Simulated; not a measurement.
The relaxed structure here is a generated cell of Hf2Ge: the first start was made by placing the elements on the sites of a structure type, and the end was not matched to a known phase here, so it may be hypothetical.

The end point of a relaxation of Hf₂Ge. Computed with r2SCAN (plane waves to 500 eV, PAW, scalar-relativistic).

```xyz
6
Lattice="6.0501 0.0000 0.0000 0.0000 6.0501 0.0000 0.0000 0.0000 3.8409" Properties=species:S:1:pos:R:3 pbc="T T T"
Ge     0.0000     0.0000     0.0000
Ge     3.0250     3.0250     1.9204
Hf     1.7993     1.7993     0.0000
Hf     4.8243     1.2258     1.9204
Hf     1.2258     4.8243     1.9204
Hf     4.2508     4.2508     0.0000
```

Problem. Find the space group and the Wyckoff positions (tolerance 0.01 Å).

Solution. Space group P4₂/mnm (No. 136); a = b = 6.0501 Å, c = 3.8409 Å, α = β = γ = 90.00°

| atom | site | symmetry | x | y | z |
|---|---|---|---|---|---|
| Ge | 2a | m.mm | 0.0000 | 0.0000 | 0.0000 |
| Hf | 4f | m.2m | 0.2974 | 0.2974 | 0.0000 |

This is the anti-rutile type.

Problem. Give the shortest distances between elements (the closest pairs, up to four, under 3.6 Å).

Solution. Ge–Hf 2.54 Å; Hf–Hf 3.47 Å.

The volume per atom comes out as 23.43 Å³. The band gap is zero (metallic) and the density of states at the Fermi level comes out as about 0.46 states/eV/atom (0.05 eV Fermi–Dirac broadening, 8×8×12 k-mesh).

The run was made without spin polarisation, so magnetism was not tested.

The run could not lose the symmetry of its start, so the end can be a saddle point.
